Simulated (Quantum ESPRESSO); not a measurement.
# Electric field gradients in RbSrCl3

```
RbSrCl3
1.0
    7.73441     0.00000     0.00000
    0.00000     7.73441     0.00000
    0.00000     0.00000     5.71582
Rb Sr Cl
2 2 6
Cartesian
  3.86720   0.00000   0.00000
  0.00000   3.86720   0.00000
  0.00000   0.00000   2.85791
  3.86720   3.86720   2.85791
  0.00000   0.00000   0.00000
  3.86720   3.86720   0.00000
  5.20711   1.33991   2.85791
  2.52730   6.39450   2.85791
  6.39450   5.20711   2.85791
  1.33991   2.52730   2.85791
```
The cell comes from the Materials Project (a computed structure). It is RbSrCl3 in P4/mbm; whether this form has been observed was not checked. Stability against distortions was not tested.

Computed: field gradients by the PAW reconstruction of the field gradient on a scalar-relativistic PBE ground state (a modified build of Quantum ESPRESSO, JTH datasets), 25 Ha, k-mesh 3×3×4 through Γ.

| site | site symmetry | Vzz (10²¹ V/m²) | η_Q | ∣C_Q∣ (MHz) |
|---|---|---|---|---|
| Rb (atoms 1, 2) | mmm | 3.61 | 0.85 | 24.1 (⁸⁵Rb) |
| Sr (atoms 3, 4) | 4/m | 0.42 | 0.00 | 3.11 (⁸⁷Sr) |
| Cl1 (atoms 5, 6) | 4/m | 2.13 | 0.00 | 4.20 (³⁵Cl) |
| Cl2 (atoms 7, 8, 9, 10) | m2m | 2.50 | 0.72 | 4.93 (³⁵Cl) |

Quadrupole moments taken as inputs (sizes, barn, from the tables of PySCF and pymatgen): ⁸⁵Rb 0.276, ⁸⁷Sr 0.305, ³⁵Cl 0.0817.

Principal values are ordered |Vxx| ≤ |Vyy| ≤ |Vzz|, η = (Vxx − Vyy)/Vzz, and C_Q = eQVzz/h is given by its size. Cores are frozen. Against all-electron runs on small test molecules, this scheme's |Vzz| missed by −3 to −9 % on Cl. Rb, Sr had no test against all-electron runs. Static lattice: thermal averaging is not included.
